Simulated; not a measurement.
hypothetical BP (rock salt)

```
BP
1.0
    0.00000     2.14433     2.14433
    2.14433     0.00000     2.14433
    2.14433     2.14433     0.00000
P B
1 1
Direct
  0.00000   0.00000   0.00000
  0.50000   0.50000   0.50000
```

The slice is a {100} plane (indices of the conventional cell) through the point (0.500, 0.500, 0.500) (fractional), spanned by u = [100] and v = [0 1 -1] in vectors of this cell: u (3.03 Å) and v (3.03 Å, at 90° to u). It covers one period; positions are fractions (u, v).

Method: PBEsol (plane waves to 420 eV, PAW, scalar-relativistic). k mesh 19×19×19. These are valence fields of a PAW run, semicore shells included where kept as valence: close to a nucleus they are smooth pseudo fields. BP was placed on the rocksalt prototype; in this space group it isn't among the measured cells at hand, so it is a hypothetical phase, unless it forms under other conditions; the measured ambient cells at hand have space group No. 216. BP was relaxed with its symmetry unable to fall.

Task: What is the valence density on the shortest P–B line in this plane (2.14 Å), at its minimum between the atoms?

Result: 0.58 e/Å³.

Task: What is the ELF at the density minimum of the shortest P–B line in this plane (2.14 Å)?

Result: 0.8.

Task: The ELF has a maximum in the middle third of the P–B line. Where, and how high?

Result: 0.86, 0.9 Å from P.

Task: Sketch the valence electron density on this plane as a map.

Result: 
```
v \ u  0.00  0.10  0.20  0.30  0.40  0.50  0.60  0.70  0.80  0.90
-----  ----  ----  ----  ----  ----  ----  ----  ----  ----  ----
0.90   -0.3  -0.2  -0.2  -0.4  -0.5  -0.5  -0.5  -0.4  -0.2  -0.2
0.80   -0.2  -0.2  -0.2  -0.3  -0.3  -0.3  -0.3  -0.3  -0.2  -0.2
0.70   -0.4  -0.4  -0.3  -0.1  -0.1  -0.2  -0.1  -0.1  -0.3  -0.4
0.60   -0.6  -0.5  -0.3  -0.1  -0.3  -0.6  -0.3  -0.1  -0.3  -0.5
0.50   -0.6  -0.5  -0.3  -0.2  -0.6  -1.5  -0.6  -0.2  -0.3  -0.5
0.40   -0.6  -0.5  -0.3  -0.1  -0.3  -0.6  -0.3  -0.1  -0.3  -0.5
0.30   -0.4  -0.4  -0.3  -0.1  -0.1  -0.2  -0.1  -0.1  -0.3  -0.4
0.20   -0.2  -0.2  -0.2  -0.3  -0.3  -0.3  -0.3  -0.3  -0.2  -0.2
0.10   -0.3  -0.2  -0.2  -0.4  -0.5  -0.5  -0.5  -0.4  -0.2  -0.2
0.00   -0.6  -0.3  -0.2  -0.4  -0.6  -0.6  -0.6  -0.4  -0.2  -0.3
```

Values: log₁₀ of the valence density in e/Å³. The scale is logarithmic, as a density can span decades between atoms and voids.
